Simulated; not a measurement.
AlRu:
```
AlRu
1.0
    1.44012     0.83146     3.95054
   -1.44012     0.83146     3.95054
    0.00000    -1.66291     3.95054
Al Ru
1 1
Direct
  0.00000   0.00000   0.00000
  0.50000   0.50000   0.50000
```

Relaxed with PBE. Special points in fractions of this cell's reciprocal vectors: Γ (0.000, 0.000, 0.000); T (0.500, 0.500, 0.500); H2 (0.804, 0.196, 0.500); H0 (0.500, -0.196, 0.196); L (0.500, 0.000, 0.000); S0 (0.348, -0.348, 0.000); S2 (0.652, 0.000, 0.348); F (0.500, 0.000, 0.500).

### Question
List the band energies nearest the Fermi level at these points for DFT-PBE with PAW potentials.

### Answer
In eV from the Fermi level; about four levels below and three above (degenerate sets whole), none deeper than 8.9 eV; points with the same levels are listed once.

| k | below | above |
|---|---|---|
| Γ | -1.70 -1.70 -0.28 -0.19 -0.19 | 6.28 12.03 12.03 |
| T | -1.72 -1.72 0.00 0.00 | 9.26 12.00 12.00 |
| H2 | -3.41 -3.25 -2.57 -1.53 | 0.47 2.79 3.51 |
| L | -4.43 -3.24 -2.55 -1.14 | 1.43 3.30 4.00 |
| S0 | -3.43 -3.29 -2.64 -1.76 | 0.70 2.46 3.88 |
| F | -4.11 -2.96 -1.70 -0.74 | 0.79 1.43 3.91 |

Space group R-3m. The cell is a constructed one: a structure type filled with these elements; neither database checked (COD, Materials Project) lists it. COD files the formula under space group No. 221, so this cell is another polymorph or a model. Its standing as an ambient phase is unchecked. Symmetry was held in the PBE relaxation; its stability against distortions is not shown here. The run is not spin-polarised. Spin–orbit coupling is left out wherever it is not named.

Potentials: the later of the program's two PAW sets.
